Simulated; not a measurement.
A starting guess for IrW:

```xyz
2
Lattice="2.7397 0.0000 0.0000 0.0000 2.7397 0.0000 0.0000 0.0000 3.7970" Properties=species:S:1:pos:R:3 pbc="T T T"
Ir     0.0000     0.0000     0.0000
W      1.3698     1.3698     1.8985
```

**Question.** What pressure does PBE (plane waves, PAW) find here?

**Answer.** 23.9 GPa.

**Question.** Cell and atoms are relaxed under the start's symmetry. What changes?

**Answer.** The volume grows by 6.3 % and the energy changes by -69 meV/atom; space group P4/mmm. Structure at the end of this first relaxation, on a 12×12×9 k-mesh:
```xyz
2
Lattice="2.7769 0.0000 0.0000 0.0000 2.7769 0.0000 0.0000 0.0000 3.9294" Properties=species:S:1:pos:R:3 pbc="T T T"
Ir     0.0000     0.0000     0.0000
W      1.3885     1.3885     1.9647
```

The start of the workflow was typed in or built on a structure type; neither database checked (COD, Materials Project) lists it. COD files the formula under space group No. 51. Its standing as an ambient phase is unchecked. Symmetry was held in the PBE relaxation; its stability against distortions is not shown here. No spin polarisation was allowed. Scalar-relativistic: spin–orbit coupling is off unless named, which matters more the heavier the elements.

Potentials: the earlier of the program's two PAW sets.
